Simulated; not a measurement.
HfP₄Si₂:
```yaml
crystal:
  lattice:
    - [3.61727, 0.00000, 0.00000]
    - [-1.80863, 3.13264, 0.00000]
    - [0.00000, 0.00000, 45.00000]
  atoms:
    - { symbol: P, position: [0.33333, 0.66667, 0.39528] }
    - { symbol: Si, position: [0.66667, 0.33333, 0.41665] }
    - { symbol: P, position: [0.66667, 0.33333, 0.46608] }
    - { symbol: Hf, position: [0.00000, 0.00000, 0.50000] }
    - { symbol: P, position: [0.33333, 0.66667, 0.53392] }
    - { symbol: Si, position: [0.33333, 0.66667, 0.58335] }
    - { symbol: P, position: [0.66667, 0.33333, 0.60472] }
```
Free-standing layer in the xy plane with vacuum along z and no interaction between images.

Relaxed with PBE. Special points in fractions of this cell's reciprocal vectors: Γ (0.000, 0.000, 0.000); M (0.500, 0.000, 0.000); K (0.333, 0.333, 0.000).

**Question.** List the band energies nearest the Fermi level at these points for the unnamed program at the PBE with spin–orbit coupling level (PAW).

**Answer.** In eV from the Fermi level; about four levels below and three above (degenerate sets whole), none deeper than 8.9 eV; points with the same levels are listed once.

```csv
k,below,above
Γ,-1.66 -1.66 -1.48 -1.48,0.49 0.49 0.64 0.64
M,-0.47 -0.47 -0.38 -0.38,0.87 0.87 1.07 1.07
K,-1.79 -1.79 -1.78 -1.78,1.71 1.71 1.85 1.85
```

Space group P-3m1 (MA2Z4 (octahedral core, outer Z over the far inner Z)-type). The layer was typed in or built on a layer type; whether it exists free-standing was not checked. The cell was relaxed with PBE under the symmetry of its start; its stability against distortions is not shown here. The run is not spin-polarised. It gives a metal: bands cross the Fermi level away from the points listed, so the table's levels don't show a band gap.

Potentials: the later of the program's two PAW sets.
